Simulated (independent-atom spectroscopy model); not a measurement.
X-ray reflectivity of Sn / Ru / GaAs

Calculated: specular X-ray reflectivity by Parratt recursion with Névot-Croce roughness and Henke factors; no beam divergence or background; θ is the grazing angle of incidence, not 2θ. Photon energy 10000 eV; layers from the top.

```csv
layer,density (g/cm³),thickness (nm),roughness of its top (nm)
Sn,6.43,1.77,0.18
Ru,11.51,4.49,0.59
GaAs,5.32,substrate,0.8
```

```
θ (°)  log₁₀ R
  0.1    -0.02
 0.15    -0.03
  0.2    -0.04
 0.25    -0.11
  0.3    -0.27
 0.35    -0.45
  0.4    -0.67
 0.45    -0.93
  0.5    -1.24
 0.55    -1.61
  0.6    -2.06
 0.65    -2.66
  0.7    -3.64
 0.75    -4.31
  0.8    -3.52
 0.85    -3.32
  0.9    -3.31
 0.95    -3.43
    1    -3.66
 1.05    -4.02
  1.1    -4.54
 1.15    -4.89
  1.2    -4.54
 1.25    -4.24
  1.3    -4.09
 1.35    -4.03
  1.4    -4.03
 1.45    -4.07
  1.5    -4.14
 1.55    -4.23
  1.6    -4.31
 1.65    -4.39
  1.7    -4.44
 1.75    -4.49
  1.8    -4.52
 1.85    -4.56
  1.9    -4.60
 1.95    -4.65
    2    -4.71
 2.05    -4.78
```

The reflectivity stays below one half from 0.35° on. Away from its ends the grid shows 2 minima deeper than 0.02 in log₁₀ R, and log₁₀ R is -4.8 at 2.05°.
